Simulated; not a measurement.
**CoCl$_{2}$: from a starting cell to a relaxed one**

The start is a relaxed CoCl2 cell, doubled along one cell vector, shaken by Gaussian noise of σ = 0.08 Å a coordinate. Cell shape, volume and atoms are optimised at zero target pressure with PBEsol (plane waves to 420 eV, PAW, scalar-relativistic). The first steps use a coarse 4×7×5 k-mesh.

Starting cell:
```
CoCl2
1.0
    7.02810     0.00000     0.00000
    0.00000     3.51405     0.00000
    0.00000     0.00000     4.42287
Cl Co
4 2
Direct
  0.00647   0.99933   0.97013
  0.51912   0.99140   0.01074
  0.25773   0.52400   0.47385
  0.77045   0.49136   0.48173
  0.01237   0.98241   0.48223
  0.49547   0.02382   0.51499
```
Spin-polarised start, with parallel moments on Co.

**Question.** Which atoms feel the largest initial force, and how large is it?

**Answer.** About 0.7 eV/Å, on Cl1 (atoms numbered as listed).

**Question.** How does the volume change?

**Answer.** -0.6 %, from 18.21 to 18.09 Å³/atom.

**Question.** Does it find its way back to the structure it was made from?

**Answer.** It does not go back: it reaches Pmm2 (No. 25), 0.06 eV/atom below the parent.

**Question.** What band gap does the relaxed structure have at this level?

**Answer.** Zero (metallic).

**Question.** Give the final cell and atomic positions.

**Answer.** 
Space group Pmm2 (No. 25); a = 3.5193 Å, b = 4.4124 Å, c = 3.4950 Å, α = β = γ = 90.00°

```csv
atom,site,symmetry,x,y,z
Cl,1b,mm2,0.0000,0.5000,0.0382
Cl,1c,mm2,0.5000,0.0000,0.5249
Co,1a,mm2,0.0000,0.0000,0.9985
```
(The calculation used a cell of 6 atoms; values per cell refer to that cell.)

Final values are on a 13×11×7 k-mesh of the relaxed cell. Spin state reached: antiferromagnetic (net 0.00 μB/atom), from parallel starting moments; other spin orders were not run from this start. No Hubbard U is applied. A magnetic insulating state can be missed without it.

The relaxed structure here is a generated cell of CoCl2: the first start was made by a random draw of sites in a space group, and the end was not matched to a known phase here, so it may be hypothetical.
